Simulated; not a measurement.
Sc₂C (P4/nmm) was relaxed and computed twice (plane waves, PAW), once with LDA and once with PBE+D3(BJ).

|  | run 1 | run 2 |
|---|---|---|
| cell | a = b = 3.626 Å, c = 6.462 Å, α = β = γ = 90.00° | a = b = 3.576 Å, c = 6.414 Å, α = β = γ = 90.00° |
| ΔH_f (eV/atom) | -0.06 | -0.09 |

**Question.** Which run used which functional?

**Answer.** Run 1 is PBE+D3(BJ), run 2 is LDA.

Constructed cells (a structure type filled with these elements, in neither database checked): Sc2C, P4/nmm (Sc on 2a, Sc on 2c, C on 2c). Unstable at this level: Sc2C, P4/nmm (Sc on 2a, Sc on 2c, C on 2c) with LDA. All cells were relaxed under the symmetry of their starts (and spin orders); stability against distortions was not tested throughout. Named crystals with no word on spin ran without spin polarisation.

Potentials: the earlier of the program's two PAW sets. The files were generated under PBE; for other functionals the program regenerates the frozen cores, and for LDA and PBEsol the local potential too.

The program is a plane-wave DFT code.

Formation energies count from the lowest solids of the elements computed at the same level, not from gases.
